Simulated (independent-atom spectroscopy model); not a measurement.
# MgMnGe: calculated X-ray and electron spectroscopy data

Density 4.884 g/cm³ (from a cell in the Crystallography Open Database); formula mass 152 g/mol; mass fractions Mg 16.0 %, Mn 36.2 %, Ge 47.8 %.

**X-ray fluorescence.** Simulated primary fluorescence of a thick homogeneous sample (Sherman equation, xraylib cascade cross sections); no secondary enhancement or detector response. Only a fixed set of main lines is modelled (Kα, Kβ; from Sc Lℓ, Lη, Lα, Lβ1-4,6,15, Lγ1-3; from Gd Mα and Mβ, which are rough), and Siegbahn partners within 80 eV are merged at their weighted mean. Lines under 1 keV or 0.3 % are left out.

Conditions: 8.048 keV photons, incidence 45°, take-off 45° from the surface.

```
energy (keV)  assignment  relative intensity  depth (μm)
       5.895    Mn Kα1,2               100.0         5.7
       6.490    Mn Kβ1,3                15.0         6.4
```

The depth is the 1/e sampling depth of each line in this geometry.

**Photoelectron survey.** Peak areas are calculated for a homogeneous solid (computed cross sections, dipole angular factors, TPP-2M paths, tabulated binding energies of the elements, no chemical shifts). The TPP-2M gap parameter is set to 0, which shortens the paths if the solid is an insulator. Listed are full shells bound by more than 14 eV, with kinetic energy above 150 eV and area above 1 % of the strongest (a doublet is listed only if both partners pass the cuts on binding and kinetic energy, and then whole if its stronger partner passes 1 %); Auger lines and the 2s levels of N, O and F are left out, and shallow levels are bands in real solids.

Conditions: photon energy 1486.7 eV, 54.7° between source and analyser.

```tsv
binding energy (eV)	assignment	relative intensity
29.2	Ge 3d5/2	11.7
29.8	Ge 3d3/2	8.0
47.2	Mn 3p	19.5
49.3	Mg 2p	4.6
82.3	Mn 3s	9.1
88.6	Mg 2s	7.8
120.8	Ge 3p3/2	31.8
124.9	Ge 3p1/2	16.5
180.1	Ge 3s	15.9
638.7	Mn 2p3/2	82.2
649.9	Mn 2p1/2	42.2
769.1	Mn 2s	34.9
1217.0	Ge 2p3/2	100.0
1248.1	Ge 2p1/2	47.9
1303.0	Mg 1s	38.4
```

**Electron-excited X-ray lines.** Calculated thin-foil intensities (RBEB ionisation, xraylib yields and rates) for an ideal detector. Only a fixed set of main lines is modelled (Kα, Kβ; from Sc Lℓ, Lη, Lα, Lβ1-4,6,15, Lγ1-3; from Gd Mα and Mβ, which are rough), and Siegbahn partners within 80 eV are merged at their weighted mean. Lines under 0.5 % are left out.

Conditions: 100 keV beam, spectrum up to 20 keV.

| energy (keV) | assignment | relative intensity |
| --- | --- | --- |
| 0.556 | Mn Lℓ | 8.8 |
| 0.568 | Mn Lη | 2.6 |
| 0.637 | Mn Lα1,2 | 65.7 |
| 0.648 | Mn Lβ1 | 20.3 |
| 0.720 | Mn Lβ3,4 | 4.0 |
| 1.037 | Ge Lℓ | 4.9 |
| 1.068 | Ge Lη | 1.9 |
| 1.188 | Ge Lα1,2 | 100.0 |
| 1.219 | Ge Lβ1 | 42.3 |
| 1.254 | Mg Kα1,2 | 76.3 |
| 1.291 | Ge Lβ3,4 | 5.5 |
| 5.895 | Mn Kα1,2 | 92.8 |
| 6.490 | Mn Kβ1,3 | 12.4 |
| 9.876 | Ge Kα1,2 | 71.3 |
| 10.980 | Ge Kβ1,3 | 10.2 |

**Photon attenuation.** Mixture-rule values, computed from tabulated elemental coefficients (Elam et al. 2002): photoabsorption, coherent and incoherent scattering.

```csv
hν (keV),μ/ρ (cm²/g),half-value layer (mm),photo (%),coherent (%),incoherent (%)
5.85,121.9,0.0116,98.2,1.8,0.0
10,76.03,0.0187,98.2,1.7,0.1
12.5,101.8,0.0139,99.0,0.9,0.1
16,52.94,0.0268,98.5,1.3,0.2
30,9.357,0.152,95.5,3.1,1.3
40,4.192,0.339,92.5,4.4,3.1
122.1,0.2848,4.98,47.6,9.4,43.0
140.5,0.2280,6.22,38.8,9.1,52.2
200,0.1497,9.48,20.3,7.1,72.6
661.7,0.07202,19.7,1.6,1.4,97.0
```
